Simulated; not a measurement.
Coordination and ¹²¹Sb quadrupole coupling in Sb₂Se₃

Cell: a computed structure from the Materials Project (it need not be an observed phase), atoms as given.

Space group Pnma (No. 62); a = 12.3621, b = 4.0016, c = 11.7136 Å.

| site | Wyckoff | site symmetry | x | y | z |
| --- | --- | --- | --- | --- | --- |
| Sb1 | 4c | .m. | 0.1403 | 0.7500 | 0.0381 |
| Sb5 | 4c | .m. | 0.0338 | 0.2500 | 0.3296 |
| Se9 | 4c | .m. | 0.9483 | 0.7500 | 0.1275 |
| Se13 | 4c | .m. | 0.2053 | 0.2500 | 0.1921 |
| Se17 | 4c | .m. | 0.6273 | 0.7500 | 0.0541 |

One atom of each set is listed.

Method: Kohn–Sham DFT, r2SCAN, plane waves and PAW, scalar-relativistic, 500 eV cutoff, Γ-centred 3×7×3 k-points, Fermi–Dirac smearing 0.02 eV.

Q(¹²¹Sb) = -543.0 mb.

(1) Order the Sb environments from the weakest to the strongest quadrupole coupling.
A. Sb5: 3 Se at 2.66–2.68 Å; also 3 Se at 3.27–3.30 Å
B. Sb1: 3 Se at 2.59–2.81 Å; also 2 Se at 2.99 Å

Results:

(1) A (203 MHz, η = 0.32), B (238 MHz, η = 0.05).

At Sb5 V_zz stands upright on the plane through its three neighbours (within 11°). Like point charges on the first shell alone (each adding as 1/d³) would give the same order.

Without spin–orbit coupling (the program notes it for Sb) the gradients can shift by some per cent, and by up to a factor of two, as the program warns. With these PAW files V_zz is typically within 2 to 3 % of all-electron values, but misses above 10 % occur on Sb.

Cost: the run behind this (20 atoms in its input) took 2.8 min (wall time) on 2 threads of Arm Neoverse V2, with a peak memory of 3.4 GiB. Command: `dft run input.yaml --threads 2 --pin off --max-ram 5120MiB --backend cpu --events-out ev --progress --plain --runs-dir out`. The host was shared with other jobs. The program was a development build.
